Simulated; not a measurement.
Data:

GdSn3:
```
CELL_PARAMETERS angstrom
      4.65017     0.00000     0.00000
      0.00000     4.65017     0.00000
      0.00000     0.00000     9.28780
ATOMIC_POSITIONS crystal
  Sn 0.00000 0.50000 0.25000
  Sn 0.50000 0.00000 0.25000
  Sn 0.50000 0.50000 0.00000
  Gd 0.00000 0.00000 0.00000
  Sn 0.00000 0.50000 0.75000
  Sn 0.50000 0.00000 0.75000
  Sn 0.50000 0.50000 0.50000
  Gd 0.00000 0.00000 0.50000
```
The run is spin-polarised.

This is the PBEsol-relaxed structure.

**Question.** All from DFT-PBEsol with PAW potentials, unless another level is named. Give the magnetic order.

**Answer.** antiferromagnetic.

**Question.** Predict the Bader charges.

**Answer.** Sn -0.41, Gd +1.23 e.

Space group Pm-3m (Cu3Au type) at the start, P4/mmm in the relaxed magnetic cell, which is doubled along c. The workflow started from an entry of the Crystallography Open Database (COD), which files this formula under 2 space groups. Whether it is the stable phase at ambient conditions was not checked. The PBEsol relaxation kept the symmetry of its start, as lowered by the spin order; whether a distortion lowers the energy is not shown. Spin order of the final state: antiferromagnetic, chosen from 4 collinear starts compared on coarse meshes (ties went to the first, and starts can fall back to one state), not a proven ground state. The 4f shell is in the valence, and the state reached may lie above the lowest one. No Hubbard U is applied. Scalar-relativistic: spin–orbit coupling is off unless named, which matters more the heavier the elements.

Potentials: the later of the program's two PAW sets.
